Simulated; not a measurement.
Input:

Input:
```yaml
crystal:
  lattice:
    - [5.1522544902, 0.0, 0.0]
    - [0.0, 5.2270321817, 0.0]
    - [-0.8699992448, 0.0, 5.2577020871]
  atoms:
    - { symbol: Zr, position: [0.723856077, 0.9578868987, 0.7902404316] }
    - { symbol: Zr, position: [0.276143923, 0.0421131013, 0.2097595684] }
    - { symbol: Zr, position: [0.276143923, 0.4578868987, 0.7097595684] }
    - { symbol: Zr, position: [0.723856077, 0.5421131013, 0.2902404316] }
    - { symbol: O, position: [0.0692090463, 0.1663014296, 0.8440187876] }
    - { symbol: O, position: [0.9307909537, 0.8336985704, 0.1559812124] }
    - { symbol: O, position: [0.9307909537, 0.6663014296, 0.6559812124] }
    - { symbol: O, position: [0.0692090463, 0.3336985704, 0.3440187876] }
    - { symbol: O, position: [0.5503975522, 0.257372042, 0.0220943332] }
    - { symbol: O, position: [0.4496024478, 0.742627958, 0.9779056668] }
    - { symbol: O, position: [0.4496024478, 0.757372042, 0.4779056668] }
    - { symbol: O, position: [0.5503975522, 0.242627958, 0.5220943332] }
kpoints:
  mp_grid: { grid: [6, 6, 5] }
  band_path:
    path:
      - [[0.0, 0.0, 0.0], [0.0, 0.5, 0.0], [0.0, 0.5, 0.5], [0.0, 0.0, 0.5], [0.0, 0.0, 0.0], [-0.5, 0.0, 0.5], [-0.5, 0.5, 0.5], [0.0, 0.5, 0.0], [-0.5, 0.5, 0.0], [-0.5, 0.0, 0.0], [0.0, 0.0, 0.0]]  # Γ-Z-D-B-Γ-A-E-Z-C_2-Y_2-Γ
      - [VBM, CBM]
    npoints: 11
hamiltonian:
  xc: r2scan
  pseudopotentials: { paw: { folder: ./paw }, kind: paw }
scf:
  n_extra_bands: 24
  convergence: { dr2_threshold: 0.0000000001 }
  occupations: { method: fixed }
checkpoint: { write: static.run }
output:
  forces: true
  stress: true
  eigenvalues: true
  cutoff_correction: 700 eV
  dos:
    e_range: [-15.0, 12.0]
    de: 0.05
    nscf_kmesh: { grid: [8, 8, 8] }
    projected: { site_lists: { cell: [O, Zr] } }
```

Output (shortened):

```
Pseudopotential: Zr, paw, valence charge 12
Pseudopotential: O, paw, valence charge 6
Functional definition: r2SCAN
Crystal: 12 atoms, lattice volume = 141.595 Å³
Basis set: ecut = 500 eV, 3631 PW (Γ), exchange–correlation on 160×160×160 points (64 copies of the dense FFT grid, shifted against one another)
Bands: 72, of which v1, the nominal top of the filled ones, is band 48 counted from 1 (47 counted from 0)
Symmetry: 4 space group operations
Space group: P21/c (ITA 14), of the structure as read, at distance tolerance 5.2e-5 Å
k-points: 64 of 180
SCF iter   1: F=—  HF=-21352.502553 eV  |F-HF|=—  |Δ(HF+E_count)|=         —  Δρ=6.22e-2  dr2=5.53e0  dr2_τ=1.07e0  ethr=3.10e-3  ⟨swp⟩=4.2  Hψ=13804  notcnv=0  defer=1312
preconditioner: auto → Resta (q_TF=auto, 2.557 Å⁻¹)
SCF iter   2: F=—  HF=-21352.705125 eV  |F-HF|=—  |Δ(HF+E_count)|=   2.03e-1  Δρ=3.60e-2  dr2=1.21e0  dr2_τ=1.84e-1  ethr=3.10e-3  ⟨swp⟩=2.0  Hψ=7527  notcnv=0  defer=1322
SCF iter   3: F=—  HF=-21353.033048 eV  |F-HF|=—  |Δ(HF+E_count)|=   3.28e-1  Δρ=1.43e-2  dr2=3.38e-1  dr2_τ=2.72e-2  ethr=1.26e-3  ⟨swp⟩=2.0  Hψ=5006  notcnv=0  defer=1388
SCF iter   4: F=—  HF=-21353.029891 eV  |F-HF|=—  |Δ(HF+E_count)|=   3.16e-3  Δρ=3.04e-3  dr2=9.53e-3  dr2_τ=1.00e-3  ethr=3.52e-4  ⟨swp⟩=2.0  Hψ=6508  notcnv=0  defer=1400
SCF iter   5: F=—  HF=-21353.033489 eV  |F-HF|=—  |Δ(HF+E_count)|=   3.60e-3  Δρ=1.66e-3  dr2=3.19e-3  dr2_τ=3.64e-4  ethr=9.92e-6  ⟨swp⟩=2.0  Hψ=5471  notcnv=0  defer=1408
SCF iter   6: F=—  HF=-21353.033130 eV  |F-HF|=—  |Δ(HF+E_count)|=   3.59e-4  Δρ=3.88e-4  dr2=1.80e-4  dr2_τ=2.63e-5  ethr=3.33e-6  ⟨swp⟩=2.1  Hψ=6038  notcnv=0  defer=1408
SCF iter   7: F=—  HF=-21353.033144 eV  |F-HF|=—  |Δ(HF+E_count)|=   1.36e-5  Δρ=6.73e-5  dr2=5.04e-6  dr2_τ=1.05e-6  ethr=1.88e-7  ⟨swp⟩=2.0  Hψ=5634  notcnv=0  defer=1146
SCF iter   8: F=—  HF=-21353.033148 eV  |F-HF|=—  |Δ(HF+E_count)|=   3.82e-6  Δρ=1.35e-5  dr2=2.64e-7  dr2_τ=1.82e-8  ethr=5.25e-9  ⟨swp⟩=2.7  Hψ=6964  notcnv=0  defer=1146
SCF iter  11: F=-21353.033148 eV  HF=-21353.033148 eV  |F-HF|=0.00e0  |Δ(HF+E_count)|=  5.09e-11  Δρ=1.13e-7  dr2=1.40e-11  dr2_τ=2.27e-12  ethr=1.00e-12  ⟨swp⟩=11.7  Hψ=24816  notcnv=0
SCF 1 converged in 11 iterations: F = -21353.033148 eV  dr2 = 1.40e-11
NSCF: frozen V_eff on 80 k-points
NSCF: frozen V_eff on 80 k-points
NSCF: frozen V_eff on 80 k-points
NSCF: frozen V_eff on 80 k-points
NSCF: frozen V_eff on 27 k-points
NSCF: frozen V_eff on 14 k-points
NSCF: frozen V_eff on 27 k-points
NSCF: frozen V_eff on 19 k-points
NSCF: frozen V_eff on 7 k-points
NSCF: frozen V_eff on 123 k-points
NSCF: frozen V_eff on 170 k-points
SCF converged after 11 iterations
Free energy (F): -21353.033148 eV
Harris-Foulkes:  -21353.033148 eV  (|F-HF|=0.00e0)
Internal energy: -21353.033148 eV  (E = F + TS)
E sigma→0 (E₀):  -21353.033148 eV
Estimated correction to a cutoff of 700 eV: -0.047901 eV
Fermi energy:    10.024564 eV
--- Per-component energies (eV) ---
  E_band       = -456.500057
  E_kinetic    = 2629.728101
  E_local      = -4988.008569  (includes V_loc(G=0)·N_el)
  E_nonlocal   = 699.523363
  E_hartree    = 1740.018576
  E_xc         = -1173.348213
  E_vxc        = -1639.310359  (∫ρ·V_xc dr)
  E_paw        = -13239.874013  (= ΣΔE_a)
  E_vpaw       = -738.627034  (= ΣTr[D̂ρ^β])
  E_aug_tail   = 0.002123  (compensation charges beyond the density's cutoff)
  E_vtau       = 100.155027  (kinetic-family band-sum trace: ∫τ·v_τ [+ j·A + Jᵃ·Aᵃ] dr)
  E_ewald      = -7020.160019
  E_core_change = -0.914496  (= ΣΔE_core)
  E_smearing   =  0.000000  (= −TS)
  E_closure    = 0.000000  (closes the sum)
  Σ components = -21353.033148   (vs F -21353.033148, Δ=0.00e0)
  [band-id]    e_kinetic+e_local+e_nonlocal+2·e_hartree+e_vxc+e_vpaw+e_augmentation_tail+e_vtau = -456.500198   (vs E_band -456.500057, Δ=-1.41e-4)
--- Forces (eV/Å), atoms counted from 1 ---
  atom   1  Zr     0.00161089    -0.00281490    -0.00277558
  atom   2  Zr    -0.00161089     0.00281490     0.00277558
  atom   3  Zr    -0.00161089    -0.00281490     0.00277558
  atom   4  Zr     0.00161089     0.00281490    -0.00277558
  atom   5  O      0.00245697     0.00469967    -0.00064122
  atom   6  O     -0.00245697    -0.00469967     0.00064122
  atom   7  O     -0.00245697     0.00469967     0.00064122
  atom   8  O      0.00245697    -0.00469967    -0.00064122
  atom   9  O     -0.00080384    -0.00003496     0.00107787
  atom  10  O      0.00080384     0.00003496    -0.00107787
  atom  11  O      0.00080384    -0.00003496    -0.00107787
  atom  12  O     -0.00080384     0.00003496     0.00107787
  max |Σ_I F_I| component: 0.00e0 eV/Å
--- Stress (GPa, compression-positive) ---
        0.002479       0.000000       0.010098
        0.000000      -0.023472       0.000000
        0.010098       0.000000      -0.004328
  P = ⅓ Tr σ = -0.0084 GPa (-0.084 kbar)
--- Band table (eV; the first three rows and the last of 64) ---
  k-point 0: bands = ["-39.0117", "-38.9484", "-38.9411", "-38.9398", "-16.9546", "-16.8925", "-16.8817", "-16.5339", "-16.4309", "-16.3614", "-16.3024", "-16.2708", "-16.2285", "-16.2084", "-16.1584", "-16.0796", "-8.5322", "-7.5882", "-7.4049", "-7.3069", …
  k-point 1: bands = ["-39.0055", "-38.9534", "-38.9412", "-38.9409", "-16.9171", "-16.8533", "-16.8205", "-16.5729", "-16.4950", "-16.3307", "-16.3008", "-16.2960", "-16.2342", "-16.2026", "-16.1672", "-16.1438", "-8.3724", "-7.5434", "-7.3962", "-7.2752", …
  k-point 2: bands = ["-38.9892", "-38.9691", "-38.9415", "-38.9414", "-16.8104", "-16.7583", "-16.6960", "-16.6376", "-16.6173", "-16.4273", "-16.2825", "-16.2766", "-16.2596", "-16.2369", "-16.1945", "-16.1863", "-7.9644", "-7.4991", "-7.4381", "-7.3676", …
  k-point 63: bands = ["-38.9693", "-38.9693", "-38.9511", "-38.9511", "-16.9037", "-16.9037", "-16.8391", "-16.8391", "-16.3289", "-16.3289", "-16.2450", "-16.2450", "-16.2107", "-16.2107", "-16.1438", "-16.1438", "-7.8404", "-7.8404", "-7.5900", "-7.5900", …
```

Cost: very roughly 11 core-minutes on shared cores.

Space group P2_1/c. The r²SCAN relaxation kept the symmetry of its start. The run is not spin-polarised. Spin–orbit coupling is left out wherever it is not named.

Potentials: the earlier of the program's two PAW sets. The files were generated under PBE; for other functionals the program regenerates the frozen cores, and for LDA and PBEsol the local potential too.

The program is a plane-wave DFT code.
